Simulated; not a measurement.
Magnetic orders of FeIr

The calculation used an electronic-structure code, DFT r2SCAN, scalar-relativistic, plane waves, PAW.

```cif
data_structure
_symmetry_space_group_name_H-M 'P 1'
_symmetry_Int_Tables_number 1
_cell_length_a 4.5300
_cell_length_b 4.5300
_cell_length_c 4.5300
_cell_angle_alpha 34.900
_cell_angle_beta 34.900
_cell_angle_gamma 34.900
_cell_volume 27.17
loop_
_atom_site_label
_atom_site_type_symbol
_atom_site_fract_x
_atom_site_fract_y
_atom_site_fract_z
_atom_site_occupancy
Fe1 Fe 0.00000 0.00000 0.00000 1
Ir1 Ir 0.50000 0.50000 0.50000 1
```

| Quantity | Value |
| --- | --- |
| plane-wave cutoff | 500 eV |
| Γ-centred k-mesh | 18×18×18 |
| occupation rule | Gaussian smearing, 0.1 eV |
| list of starting moments (μB, in atom order) | 4 1 |
| check for lower electronic states after the SCF | off |

All runs keep this geometry, which isn't relaxed for the lowest state (largest force there 0.000 eV/Å, pressure -0.5 GPa) and needn't be a stable compound; relaxing each order would shift the differences by some 200 meV/atom, going by the pressures and a bulk modulus of about 150 GPa. Spin–orbit coupling is left out, which for heavy magnetic ions can matter as much as these differences. r2SCAN tends to overstate moments in metals, so a weak moment here may be absent in the real material. Site moments are spin moments in atom-centred spheres that scale with the neighbour distance. The states are those that the runs reached from these starts; a lower one can exist. No antiferromagnetic start is among these.

Starts tried: no spin; ferromagnetic. Which state comes out lowest, and what are the moments?

The lowest state is ferromagnetic, reached from the start “ferromagnetic”, with site moments (μB) Fe +3.21, Ir +0.52.

```csv
start,ends,energy above lowest (meV/atom),site moments (μB),gap on mesh (eV),P (GPa)
no spin,non-magnetic,547,none over 0.05,metal,-25.9
ferromagnetic,ferromagnetic,0.00,"Fe +3.21, Ir +0.52",metal,-0.5
```

Cost: 2 runs of about 2.7 core-minutes in all, on Intel Xeon Platinum 8375C (Ice Lake) (shared hosts).